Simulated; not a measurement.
Si2W:
```
CELL_PARAMETERS angstrom
     -1.59289     1.59289     3.88623
      1.59289    -1.59289     3.88623
      1.59289     1.59289    -3.88623
ATOMIC_POSITIONS crystal
  Si 0.33469 0.33469 0.00000
  Si 0.66531 0.66531 0.00000
  W  0.00000 0.00000 0.00000
```

Relaxed with LDA. Special points in fractions of this cell's reciprocal vectors: Γ (0.000, 0.000, 0.000); X (0.000, 0.000, 0.500); P (0.250, 0.250, 0.250); N (0.000, 0.500, 0.000); M (0.500, 0.500, -0.500); S (0.292, 0.708, -0.292); S0 (-0.292, 0.292, 0.292); R (-0.084, 0.084, 0.500); G (0.500, 0.500, -0.084).

List the band energies nearest the Fermi level at these points for plane-wave PAW LDA.

In eV from the Fermi level; about four levels below and three above (degenerate sets whole), none deeper than 8.9 eV; points with the same levels are listed once.

| k | below | above |
|---|---|---|
| Γ | -3.71 -3.48 -2.90 -2.90 | 0.61 2.89 2.93 |
| X | -5.48 -5.09 -3.36 -1.69 | 2.88 3.01 3.19 |
| P | -6.68 -6.68 -3.02 -2.43 -2.43 | 0.11 3.01 3.71 |
| N | -4.87 -2.87 -2.87 -0.47 | 2.74 2.84 4.00 |
| M | -0.80 -0.80 -0.54 -0.54 | 0.80 4.56 5.03 |
| S | -3.15 -2.77 -2.52 -0.36 | 1.79 2.56 3.61 |
| R | -5.19 -4.10 -3.22 -2.29 | 2.03 2.15 3.09 |

Space group I4/mmm (MoSi2 or CaC2 type). The LDA relaxation kept the symmetry of its start. No spin polarisation was allowed. Spin–orbit coupling is left out wherever it is not named.

Potentials: the earlier of the program's two PAW sets. The files were generated under PBE; for other functionals the program regenerates the frozen cores, and for LDA and PBEsol the local potential too.
